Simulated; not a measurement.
Input file for the program:

Input:
```yaml
crystal:
  lattice:
    - [0.0, 2.1674604866, 2.1674604866]
    - [2.1674604866, 0.0, 2.1674604866]
    - [2.1674604866, 2.1674604866, 0.0]
  atoms:
    - { symbol: Mo, position: [0.5, 0.5, 0.5] }
    - { symbol: N, position: [0.0, 0.0, 0.0] }
kpoints:
  mp_grid: { grid: [16, 16, 16] }
  band_path:
    path:
      - [[0.0, 0.0, 0.0], [0.5, 0.0, 0.5], [0.625, 0.25, 0.625]]  # Γ-X-U
      - [[0.375, 0.375, 0.75], [0.0, 0.0, 0.0], [0.5, 0.5, 0.5], [0.5, 0.25, 0.75], [0.5, 0.0, 0.5]]  # K-Γ-L-W-X
    npoints: 18
basis: { xc_grid: 2 }
hamiltonian:
  xc: pbe
  pseudopotentials: { paw: { folder: ./paw }, kind: paw }
scf:
  n_extra_bands: 8
  convergence: { dr2_threshold: 0.0000000001 }
  occupations: { method: gaussian, width: 0.05 }
checkpoint: { write: metal.run }
output:
  forces: true
  stress: true
  eigenvalues: true
  cutoff_correction: 700 eV
  dos:
    e_range: [-15.0, 12.0]
    de: 0.05
    nscf_kmesh: { grid: [25, 25, 25] }
    projected: { site_lists: { cell: [Mo, N] } }
```

Output (shortened):

```
Pseudopotential: Mo, paw, valence charge 14
Pseudopotential: N, paw, valence charge 5
Functional definition: PBE
Crystal: 2 atoms, lattice volume = 20.365 Å³
Basis set: ecut = 420 eV, 411 PW (Γ), exchange–correlation on 48×48×48 points (8 copies of the dense FFT grid, shifted against one another)
Bands: 18, of which v1, the nominal top of the filled ones, is band 10 counted from 1 (9 counted from 0)
Symmetry: 48 space group operations
Space group: Fm-3m (ITA 225), of the structure as read, at distance tolerance 2.7e-5 Å
k-points: 145 of 4096
SCF iter   1: F=—  HF=-5341.536026 eV  |F-HF|=—  |Δ(HF+E_count)|=         —  Δρ=1.53e-1  dr2=6.11e0  ethr=3.10e-3  ⟨swp⟩=5.1  Hψ=12125  notcnv=0  defer=10
preconditioner: auto → none
SCF iter   2: F=—  HF=-5340.841675 eV  |F-HF|=—  |Δ(HF+E_count)|=   6.94e-1  Δρ=1.10e-1  dr2=3.26e0  ethr=3.10e-3  ⟨swp⟩=2.0  Hψ=4581  notcnv=0  defer=381
SCF iter   3: F=—  HF=-5340.094895 eV  |F-HF|=—  |Δ(HF+E_count)|=   7.47e-1  Δρ=1.40e-2  dr2=4.98e-2  ethr=3.10e-3  ⟨swp⟩=2.7  Hψ=4030  notcnv=0  defer=381
SCF iter   4: F=—  HF=-5340.087545 eV  |F-HF|=—  |Δ(HF+E_count)|=   7.35e-3  Δρ=1.38e-3  dr2=4.23e-4  ethr=2.62e-4  ⟨swp⟩=2.0  Hψ=4517  notcnv=0  defer=408
SCF iter   5: F=—  HF=-5340.087513 eV  |F-HF|=—  |Δ(HF+E_count)|=   3.24e-5  Δρ=1.43e-4  dr2=2.50e-6  ethr=2.23e-6  ⟨swp⟩=2.2  Hψ=2961  notcnv=0  defer=408
SCF iter   6: F=—  HF=-5340.087512 eV  |F-HF|=—  |Δ(HF+E_count)|=   7.50e-7  Δρ=4.63e-5  dr2=2.14e-7  ethr=1.32e-8  ⟨swp⟩=2.0  Hψ=3566  notcnv=0  defer=408
SCF iter   7: F=—  HF=-5340.087512 eV  |F-HF|=—  |Δ(HF+E_count)|=   9.31e-8  Δρ=7.56e-6  dr2=1.40e-8  ethr=1.13e-9  ⟨swp⟩=2.4  Hψ=2988  notcnv=0  defer=408
SCF iter   8: F=—  HF=-5340.087512 eV  |F-HF|=—  |Δ(HF+E_count)|=   2.16e-9  Δρ=2.22e-6  dr2=1.26e-9  ethr=7.36e-11  ⟨swp⟩=1.0  Hψ=2202  notcnv=0  defer=408
SCF iter   9: F=-5340.087512 eV  HF=-5340.087512 eV  |F-HF|=2.55e-11  |Δ(HF+E_count)|=  2.64e-10  Δρ=3.37e-7  dr2=2.80e-11  ethr=1.00e-12  ⟨swp⟩=8.0  Hψ=12145  notcnv=0
SCF 1 converged in 9 iterations: F = -5340.087512 eV  dr2 = 2.80e-11
NSCF: frozen V_eff on 110 k-points
NSCF: frozen V_eff on 455 k-points
SCF converged after 9 iterations
Free energy (F): -5340.087512 eV
Harris-Foulkes:  -5340.087512 eV  (|F-HF|=2.55e-11)
Internal energy: -5340.086187 eV  (E = F + TS)
E sigma→0 (E₀):  -5340.086849 eV
Entropy (-TS):   -0.001325 eV (-0.662 meV/atom)
Estimated correction to a cutoff of 700 eV: -0.003868 eV
Fermi energy:    21.139985 eV
--- Per-component energies (eV) ---
  E_band       = -19.619451
  E_kinetic    = 551.759241
  E_local      = -847.757974  (includes V_loc(G=0)·N_el)
  E_nonlocal   = 184.010216
  E_hartree    = 283.441978
  E_xc         = -235.595576
  E_vxc        = -295.093438  (∫ρ·V_xc dr)
  E_paw        = -3339.652128  (= ΣΔE_a)
  E_vpaw       = -179.422468  (= ΣTr[D̂ρ^β])
  E_aug_tail   = 0.000938  (compensation charges beyond the density's cutoff)
  E_ewald      = -1936.292883
  E_smearing   = -0.001325  (= −TS)
  E_closure    = 0.000000  (closes the sum)
  Σ components = -5340.087512   (vs F -5340.087512, Δ=0.00e0)
  [band-id]    e_kinetic+e_local+e_nonlocal+2·e_hartree+e_vxc+e_vpaw+e_augmentation_tail = -19.619528   (vs E_band -19.619451, Δ=-7.72e-5)
--- Forces (eV/Å), atoms counted from 1 ---
  atom   1  Mo     0.00000000     0.00000000     0.00000000
  atom   2  N      0.00000000     0.00000000     0.00000000
  max |Σ_I F_I| component: 0.0 eV/Å
--- Stress (GPa, compression-positive) ---
       -0.017684       0.000000       0.000000
        0.000000      -0.017684       0.000000
        0.000000       0.000000      -0.017684
  P = ⅓ Tr σ = -0.0177 GPa (-0.177 kbar)
--- Band table (eV; the first three rows and the last of 145) ---
  k-point 0: bands = ["-41.2729", "-15.0479", "-15.0479", "-15.0479", "3.1755", "17.8153", "17.8153", "17.8153", "18.3687", "18.3687", "18.3687", "19.9587", "19.9587", "24.5581", "31.2829", "43.2713", "43.2713", "43.2713"]
  k-point 1: bands = ["-41.2693", "-15.0784", "-15.0507", "-15.0507", "3.2564", "17.1765", "17.3073", "17.3073", "18.5424", "18.5424", "18.7942", "20.4701", "20.4701", "24.7936", "31.5056", "42.4929", "42.8675", "42.8675"]
  k-point 2: bands = ["-41.2591", "-15.1647", "-15.0586", "-15.0586", "3.4903", "16.1794", "16.4844", "16.4844", "18.8365", "18.8365", "19.2517", "21.5179", "21.5179", "25.4060", "32.0981", "41.0095", "41.7207", "41.7207"]
  k-point 144: bands = ["-41.1472", "-15.4989", "-15.4989", "-15.3217", "4.6615", "14.1547", "14.6560", "14.6560", "20.4680", "20.4680", "22.5979", "23.4831", "24.5493", "32.6771", "32.7786", "32.7786", "36.9854", "40.4448"]
```

Cost: about 11 core-seconds (a rough figure) on shared cores.

The start of the workflow was typed in or built on a structure type; the Crystallography Open Database copy checked does not list it. COD files the formula under space group No. 186, so this cell is another polymorph or a model. Its standing as an ambient phase is unchecked. The cell was relaxed with PBE under the symmetry of its start; whether a distortion lowers the energy is not shown. No spin polarisation was allowed. With an odd number of electrons in the cell and no spin polarisation, the count alone makes it a metal. Spin–orbit coupling is left out wherever it is not named.

Potentials: the earlier of the program's two PAW sets.

The program is a plane-wave DFT code.
